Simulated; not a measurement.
Calculated with an electronic-structure code: HoFe$_{2}$B$_{2}$, single run

The input file (plane waves):

```yaml
crystal:
  lattice:
    - [0.0, 3.55292045, 0.0]
    - [3.55292045, 0.0, 0.0]
    - [1.77646023, 1.77646023, -4.85049968]
  atoms:
    - { symbol: B, position: [0.375, 0.375, 0.25] }
    - { symbol: B, position: [0.625, 0.625, 0.75] }
    - { symbol: Ho, position: [0.0, 0.0, 0.0], spin: 3.7 }
    - { symbol: Fe, position: [0.75, 0.25, 0.5], spin: 1.4 }
    - { symbol: Fe, position: [0.25, 0.75, 0.5], spin: 1.4 }
kpoints:
  mp_grid: { grid: [5, 5, 5], shift: [0, 0, 0] }
magnetization:
  spin_polarized: true
scf:
  occupations: { method: fermi_dirac }
  max_iter: 2.5
hamiltonian:
  pseudopotentials: { kind: paw }
  xc: pbe
basis:
  ecutwfc: 420
output:
  forces: true
  stress: true
  eigenvalues: true
```

The command:

```bash
dft run input.yaml --threads 1 --pin off --max-ram 2560MiB --backend cpu --events-out ev --progress --plain --runs-dir out
```

Origin of the cell: a known structure type with other elements, at an estimated volume, so it need not be a known compound.

Output:

```
Error: YAML parse error: error: line 18 column 13: invalid u64
  --> <input>:18:13
   |
16 | scf:
17 |   occupations: { method: fermi_dirac }
18 |   max_iter: 2.5
   |             ^ invalid u64
19 | hamiltonian:
20 |   pseudopotentials: { kind: paw }
   |
```

Question: Why did it fail?

Answer: It holds a value of the wrong type: `scf.max_iter` typed as 2.5. The program refused the input.

Run time: the run behind this (5 atoms in its input) lasted 0.03 s of wall time on one thread of Intel Xeon Platinum 8488C (Sapphire Rapids). The host was shared, so the time is rough. The program was a development build.
